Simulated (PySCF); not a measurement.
Data sheet of OPb (SMILES [O]=[Pb])

**Molecular properties.** Dipole moment: 5.02 D (CAM-B3LYP/def2-TZVPD, PySCF) [1]. Dipole moment: 5.36 D (M06-2X/def2-TZVPD, PySCF) [1]. Dipole moment: 4.40 D (PBE/def2-TZVPD, PySCF) [2]. Dipole moment: 4.91 D (PBE0/def2-TZVPD, PySCF) [2]. Dipole moment: 5.20 D (ωB97X/def2-TZVPD, PySCF) [2]. Highest occupied level: -8.70 eV (CAM-B3LYP/def2-TZVPD, PySCF) [1]. Highest occupied level: -8.55 eV (M06-2X/def2-TZVPD, PySCF) [1]. Highest occupied level: -6.21 eV (PBE/def2-TZVPD, PySCF) [2]. Highest occupied level: -7.38 eV (PBE0/def2-TZVPD, PySCF) [2]. Highest occupied level: -9.59 eV (ωB97X/def2-TZVPD, PySCF) [2]. Mean static polarisability: 42.6 bohr³ (CAM-B3LYP/def2-TZVPD, PySCF) [1]. Mean static polarisability: 41.8 bohr³ (M06-2X/def2-TZVPD, PySCF) [1]. Mean static polarisability: 45.7 bohr³ (PBE/def2-TZVPD, PySCF) [2]. Mean static polarisability: 43.6 bohr³ (PBE0/def2-TZVPD, PySCF) [2]. Mean static polarisability: 43.4 bohr³ (ωB97X/def2-TZVPD, PySCF) [2]. Orbital gap: 7.27 eV (CAM-B3LYP/def2-TZVPD, PySCF) [1]. Orbital gap: 7.08 eV (M06-2X/def2-TZVPD, PySCF) [1]. Orbital gap: 3.24 eV (PBE/def2-TZVPD, PySCF) [2]. Orbital gap: 5.08 eV (PBE0/def2-TZVPD, PySCF) [2]. Orbital gap: 9.07 eV (ωB97X/def2-TZVPD, PySCF) [2].

[1] gas phase, geometry PBE0-D3(BJ)/def2-TZVP. [2] gas phase, geometry B3LYP-D3(BJ)/def2-TZVP.

Read each number with its level of theory.
